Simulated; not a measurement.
Polymorphs of AlIr, each relaxed with PBE in a plane-wave PAW code:

A: rock salt (Fm-3m)
a = 5.050 Å, b = 5.050 Å, c = 5.050 Å, α = 90.00°, β = 90.00°, γ = 90.00°

```csv
atom,site,symmetry,x,y,z
Ir,4a,m-3m,0.0000,0.0000,0.0000
Al,4b,m-3m,0.5000,0.5000,0.5000
```

B: Cmcm
a = 2.844 Å, b = 9.627 Å, c = 4.176 Å, α = 90.00°, β = 90.00°, γ = 90.00°

| atom | site | symmetry | x | y | z |
|---|---|---|---|---|---|
| Al | 4c | m2m | 0.0000 | 0.4140 | 0.2500 |
| Ir | 4c | m2m | 0.0000 | 0.1510 | 0.2500 |

C: CsCl type (Pm-3m)
a = 3.0157 Å, b = 3.0157 Å, c = 3.0157 Å, α = 90.00°, β = 90.00°, γ = 90.00°

```tsv
atom	site	symmetry	x	y	z
Al	1a	m-3m	0.0000	0.0000	0.0000
Ir	1b	m-3m	0.5000	0.5000	0.5000
```

Problem. Put the candidates in order of energy per atom at 0 K, lowest first, for PBE.

Solution. C (+0 meV/atom), B (+299 meV/atom), A (+892 meV/atom)

Typed or built starts, not in the databases checked: A; B. Standing as an ambient phase not checked: C. All cells were relaxed under the symmetry of their starts (and spin orders); stability against distortions was not tested throughout. Rows with no word on spin ran without spin polarisation. Scalar-relativistic: spin–orbit coupling is off unless named, which matters more the heavier the elements.

Energies hold the estimated change up to a 700 eV cutoff; steps of a few meV lie near the error of the meshes.

Potentials: the later of the program's two PAW sets.
